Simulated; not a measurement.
An unnamed-code run. Input:

Unnamed-code input:
```yaml
crystal:
  lattice:
    - [0.0, 2.4840621257, 2.4840621257]
    - [2.4840621257, 0.0, 2.4840621257]
    - [2.4840621257, 2.4840621257, 0.0]
  atoms:
    - { symbol: O, position: [0.0, 0.0, 0.0], spin: -0.1 }
    - { symbol: Eu, position: [0.5, 0.5, 0.5], spin: 7.01 }
kpoints:
  mp_grid: { grid: [25, 25, 25] }
hamiltonian:
  xc: pbesol
  pseudopotentials: { kind: paw }
magnetization: { spin_polarized: true }
scf:
  occupations: { method: fermi_dirac, width: 0.1 }
elastic: { mode: relaxed_ion, stencil: two_point, amplitude: 0.005, f_tol: 0.0005 }
```

Output (shortened):

```
WARN where an SCF of this run starts from atoms to list the orders of its open shells, Eu (site 1, from 0) starts with 6.32 μB on its 4f shell and 0.68 μB on …
Pseudopotentials: kind: paw
Pseudopotential: O, paw, valence charge 6
Pseudopotential: Eu, paw, valence charge 17
Functional definition: PBEsol
a single point of the input's cell can leave the moments in the input for a lower state (scf.lower_state_search) …
Crystal: 2 atoms, lattice volume = 30.656 Å³
Basis set: ecut = 420 eV, 609 PW (Γ), exchange–correlation on 48×48×48 points (8 copies of the dense FFT grid, shifted against one another)
Bands: 20, of which v1, the nominal top of the filled ones, is band 12 counted from 1 (11 counted from 0)
Symmetry: 48 space group operations
Space group: Fm-3m (ITA 225), of the structure as read, at distance tolerance 3.1e-5 Å
k-points: 455 of 15625
PAW frozen core: O, regenerated for the run's functional, and the local potential with it
PAW frozen core: Eu, regenerated for the run's functional, and the local potential with it
Initial density: superposition of atomic densities (chi_scale 0.1, normalization cell)
Starting moments: Σ|m| = 7.11 μB on 2 of 2 sites
Initial wavefunctions: pseudopotential atomic-orbital guess
Eigensolver: davidson
Functional: x = pbesol(κ = 0.804, μ = 0.12345679012345678), c = pbesol(β = 0.046)
SCF 1 converged in 11 iterations: F = -9228.600561 eV  dr2 = 1.73e-8
a single point of the input's cell can leave the moments in the input for a lower state (scf.lower_state_search) …
Crystal: 2 atoms, lattice volume = 30.656 Å³
Initial density: read from a saved state, or passed on in memory by an earlier SCF of this step, an earlier step, the calling program or the single point that …
Stability of the state it starts from, as read at its close in the collinear treatment …
Starting moments: Σ|m| = 7.11 μB on 2 of 2 sites; this step starts from the density that it was given
all-band conjugate gradients solve this SCF's bands
spin=Collinear: Kerker preconditioning applied to the charge; magnetization (m = ρ↑ − ρ↓) channel mixes plain (no charge-response kernel on spin).
SCF 2 converged in 9 iterations: F = -9228.600561 eV  dr2 = 1.21e-14
density extrapolation: transplant  |δρ|_rms = 3.073e-1 e/Å³  SAD shift = 4.724e-3 e/Å³
Crystal: 2 atoms, lattice volume = 30.503 Å³
Symmetry: 16 space group operations
k-points: 1183 of 15625
Initial density: handed on by an earlier stage of this run
Initial wavefunctions: those handed on with the density
spin=Collinear: Kerker preconditioning applied to the charge; magnetization (m = ρ↑ − ρ↓) channel mixes plain (no charge-response kernel on spin).
SCF 3 converged in 13 iterations: F = -9228.600164 eV  dr2 = 9.44e-14
density extrapolation: first-order (α = -2.000)  |δρ|_rms = 3.073e-1 e/Å³  SAD shift = 4.686e-3 e/Å³
Crystal: 2 atoms, lattice volume = 30.809 Å³
spin=Collinear: Kerker preconditioning applied to the charge; magnetization (m = ρ↑ − ρ↓) channel mixes plain (no charge-response kernel on spin).
SCF 4 converged in 10 iterations: F = -9228.599824 eV  dr2 = 2.79e-14
density extrapolation: transplant  |δρ|_rms = 3.073e-1 e/Å³  SAD shift = 2.600e-3 e/Å³
Crystal: 2 atoms, lattice volume = 30.656 Å³
Symmetry: 8 space group operations
k-points: 2197 of 15625
spin=Collinear: Kerker preconditioning applied to the charge; magnetization (m = ρ↑ − ρ↓) channel mixes plain (no charge-response kernel on spin).
SCF 5 converged in 11 iterations: F = -9228.600426 eV  dr2 = 4.59e-14
density extrapolation: first-order (α = -2.000)  |δρ|_rms = 3.073e-1 e/Å³  SAD shift = 2.600e-3 e/Å³
Crystal: 2 atoms, lattice volume = 30.656 Å³
spin=Collinear: Kerker preconditioning applied to the charge; magnetization (m = ρ↑ − ρ↓) channel mixes plain (no charge-response kernel on spin).
SCF 6 converged in 9 iterations: F = -9228.600426 eV  dr2 = 1.30e-14
SCF converged after 9 iterations
Magnetization: 6.8688 μB (14.9344 up, 8.0656 down)
Absolute magnetization: 7.0504 μB (∫|ρ↑−ρ↓|, with the PAW one-centre terms)
Spin contamination: 0.0171 ħ² per cell (⟨S²⟩ above its minimum at these occupations)
Per-site moments (μB) at R_I (Å): [(-0.07335241708539286, 1.02467562685125), (6.498958891108227, 1.02467562685125)]
Free energy (F): -9228.600561 eV
Harris-Foulkes:  -9228.600561 eV  (|F-HF|=3.64e-12)
Internal energy: -9228.542093 eV  (E = F + TS)
E sigma→0 (E₀):  -9228.571327 eV
Entropy (-TS):   -0.058468 eV (-29.234 meV/atom)
Fermi energy:    15.642929 eV
--- Per-component energies (eV) ---
  E_band       = 94.657138
  E_kinetic    = 535.850911
  E_local      = -1816.081522  (includes V_loc(G=0)·N_el)
  E_nonlocal   = 511.486848
  E_hartree    = 708.121183
  E_xc         = -254.100973
  E_vxc        = -302.803211  (∫ρ·V_xc dr)
  E_paw        = -6432.847837  (= ΣΔE_a)
  E_vpaw       = -250.040653  (= ΣTr[D̂ρ^β])
  E_aug_tail   = 0.002394  (compensation charges beyond the density's cutoff)
  E_ewald      = -2481.595216
  E_core_change = 0.622119  (= ΣΔE_core)
  E_smearing   = -0.058468  (= −TS)
  E_closure    = 0.000000  (closes the sum)
  Σ components = -9228.600561   (vs F -9228.600561, Δ=0.00e0)
--- Forces (eV/Å), atoms counted from 1 ---
  atom   1  O      0.00000000     0.00000000     0.00000000
  atom   2  Eu     0.00000000     0.00000000     0.00000000
  max |Σ_I F_I| component: 0.0 eV/Å
--- Stress (GPa, compression-positive) ---
       -0.195807       0.000000       0.000000
        0.000000      -0.195807       0.000000
        0.000000       0.000000      -0.195807
  P = ⅓ Tr σ = -0.1958 GPa (-1.958 kbar)
  The stress holds the Pulay correction. Without it, at fixed plane waves, as pw.x and ABINIT print it: P = -0.6898 GPa
  The stress includes an estimate of the error left by incomplete SCF convergence (largest component 0.0000 GPa).
--- Band table (eV; the first three rows and the last of 910) ---
  k-point 0 ↑: bands = ["-25.8563", "-4.0950", "-4.0950", "-4.0950", "-3.4131", "11.4294", "11.4294", "11.4294", "14.7582", "15.2572", "15.2572", "15.2572", "15.6368", "15.6368", "15.6368", "15.6873", "17.1653", "17.1653", "17.1653", "19.6318"]
  k-point 1 ↑: bands = ["-25.8541", "-4.2220", "-4.0968", "-4.0968", "-3.2915", "11.3710", "11.4070", "11.4070", "14.7550", "15.2482", "15.2482", "15.2574", "15.5800", "15.6204", "15.6204", "15.8162", "17.1766", "17.2115", "17.2115", "19.6945"]
  k-point 2 ↑: bands = ["-25.8474", "-4.4793", "-4.1021", "-4.1021", "-3.0504", "11.2090", "11.3425", "11.3425", "14.7464", "15.2236", "15.2236", "15.2578", "15.5168", "15.5768", "15.5768", "16.0879", "17.2088", "17.3454", "17.3454", "19.8763"]
  k-point 454 ↓: bands = ["-22.6632", "-4.3320", "-2.8550", "-2.8173", "-1.1353", "10.3516", "11.5996", "11.6079", "17.5850", "17.9292", "19.5969", "19.6059", "19.7604", "19.8201", "19.8216", "20.3239", "20.4051", "21.4816", "24.3669", "24.5423"]
  band table: 20 of 20 bands, residual norms ≤ 1.0e-3 eV
--- Elastic constants: 2 strain directions × 2 members + reference (group order 48) ---
  dense FFT box of the reference and of every strained cell: 24×24×24
  strains applied: 11, 23; error gains: componentwise 1.00 (the most a stress slope's error grows in a printed constant), spectral 1.73 (1 for all six strains …
  C = ∂σ_k/∂η_j (tension-positive GPa; Voigt order 11 22 33 23 13 12):
       240.060     47.394     47.394      0.000      0.000      0.000
        47.394    240.060     47.394      0.000      0.000      0.000
        47.394     47.394    240.060      0.000      0.000      0.000
         0.000      0.000      0.000     59.637      0.000      0.000
         0.000      0.000      0.000      0.000     59.637      0.000
         0.000      0.000      0.000      0.000      0.000     59.637
  reference stress σ⁰ (GPa):      0.196      0.196      0.196      0.000      0.000      0.000
  moduli (Voigt/Reuss/Hill, GPa): K = 111.62/111.62/111.62   G = 74.32/70.36/72.34   E = 178.46   ν = 0.234
  mechanically stable: yes (min eigenvalue of sym C = 59.64 GPa)
  strain η (Voigt 11):  stress-route row diagonal C_11 = 240.06 GPa, energy-path curvature d²(F+E_count+ΔE)/dδ²/Ω₀ = 240.10 GPa
         δ    σ_11 (GPa)             F (eV)   n_scf  n_hpsi   n_pw
    -5.000e-3      -1.0430       -9228.6001638      13  1118988    610   relax 0 steps, max|allowed force component| 0.0 eV/Å
     5.000e-3       1.3576       -9228.5998237      10  949329    616   relax 0 steps, max|allowed force component| 0.0 eV/Å
  strain η (Voigt 23):  stress-route row diagonal C_44 = 59.64 GPa, energy-path curvature d²(F+E_count+ΔE)/dδ²/Ω₀ = 59.61 GPa
         δ    σ_23 (GPa)             F (eV)   n_scf  n_hpsi   n_pw
    -5.000e-3      -0.2982       -9228.6004263      11  1980676    612   relax 0 steps, max|allowed force component| 0.0 eV/Å
     5.000e-3       0.2982       -9228.6004263       9  1644945    612   relax 0 steps, max|allowed force component| 0.0 eV/Å
```

Cost: very roughly 15 core-minutes on shared cores.

The cell was relaxed with PBEsol under the symmetry of its start. Spin order of the final state: ferromagnetic, chosen from 3 collinear starts compared on coarse meshes (ties went to the first, and starts can fall back to one state), not a proven ground state. Textbook magnetic order: ferromagnetic. Caveat: open 4f shells can settle in a state that is not the lowest. No Hubbard U is applied. This level makes EuO a metal with 4f bands at the Fermi level, while the real compound is a semiconductor, and the elastic constants are those of this metallic state. As there is no gap, shear constants depend on the k-mesh and smearing (Fermi–Dirac, 0.1 eV here). Spin–orbit coupling is left out wherever it is not named.

Potentials: the later of the program's two PAW sets.

The unnamed code is a plane-wave DFT program.
